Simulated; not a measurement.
One stationary structure of Ru. Space group P6₃/mmc (No. 194), hcp (Mg type). These are PBEsol (plane waves to 420 eV, PAW, scalar-relativistic) values and carry that method's errors.

```cif
data_Ru2
_chemical_formula_sum 'Ru2'
_space_group_name_H-M_alt 'P63/mmc'
_space_group_IT_number 194
_space_group_name_Hall '-P 6c 2c'
_cell_length_a 2.69188
_cell_length_b 2.69188
_cell_length_c 4.24566
_cell_angle_alpha 90.000
_cell_angle_beta 90.000
_cell_angle_gamma 120.000
loop_
_atom_site_label
_atom_site_type_symbol
_atom_site_symmetry_multiplicity
_atom_site_Wyckoff_symbol
_atom_site_fract_x
_atom_site_fract_y
_atom_site_fract_z
_atom_site_occupancy
Ru1 Ru 2 d 0.66667 0.33333 0.25000 1
```

For Ru, the volume per atom is 13.32 Å³ and the density is 12.60 g/cm³. The band gap is zero (metallic), the density of states at the Fermi level is about 0.80 states/eV/atom (0.05 eV Fermi–Dirac broadening, 20×20×11 k-mesh) and the shortest distances is Ru–Ru 2.63 Å. The k-mesh comes out as 20×20×11.

No spin polarisation in the result.

The run could not lose the symmetry of its start.

It was reached from a disturbed copy of a I4/mmm (No. 139) cell (AFLOW prototype A_tI2_139_a (A_a)), against which it lies -0.59 eV/atom.
